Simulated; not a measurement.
**Si: computed property card**

Si:
```
CELL_PARAMETERS angstrom
      3.82536     0.00000     0.00000
     -1.91268     3.31286     0.00000
      0.00000     0.00000     6.32383
ATOMIC_POSITIONS crystal
  Si 0.33333 0.66667 0.06298
  Si 0.66667 0.33333 0.93702
  Si 0.66667 0.33333 0.56298
  Si 0.33333 0.66667 0.43702
```

Space group P6_3/mmc (No. 194); conventional cell a = 3.8254 Å, b = 3.8254 Å, c = 6.3238 Å, α = 90.00°, β = 90.00°, γ = 120.00°.

Method: PBEsol in a plane-wave PAW code. Structure relaxed to zero pressure with the same functional. Other levels are named where they apply.

Cell and energy:

| Property | Result |
|---|---|
| Volume per atom | 20.04 Å³ |
| Density | 2.33 g/cm³ |

Electronic structure:

| Quantity | Result |
|---|---|
| Band gap | 0.29 eV (indirect) |
| Valence-band maximum | at Γ |
| Conduction-band minimum | at M (3 equivalent valleys) |
| Smallest direct gap on the standard path | 0.96 eV |

Mechanics:

| Property | Result |
|---|---|
| Bulk modulus (Birch–Murnaghan fit) | 93.6 GPa |
| Pressure derivative B′ | 4.2 |
| Elastic constants (relaxed ions, GPa) | C11 = 185, C12 = 54.1, C13 = 38.8, C33 = 211, C44 = 47.0 |
| Mechanical stability | stable (all eigenvalues of C positive) |
| Hill bulk and shear moduli | 93.8 and 60.4 GPa |
| Young's modulus | 149 GPa |
| Poisson's ratio | 0.23 |
| Debye temperature from the elastic constants | 619 K |

The workflow started from a Materials Project entry (that database holds measured and hypothetical structures alike); the Crystallography Open Database copy checked does not list it. It is not the phase usual at ambient conditions (space group No. 227). Symmetry was held in the PBEsol relaxation; its stability against distortions is not shown here.

Potentials: the later of the program's two PAW sets.
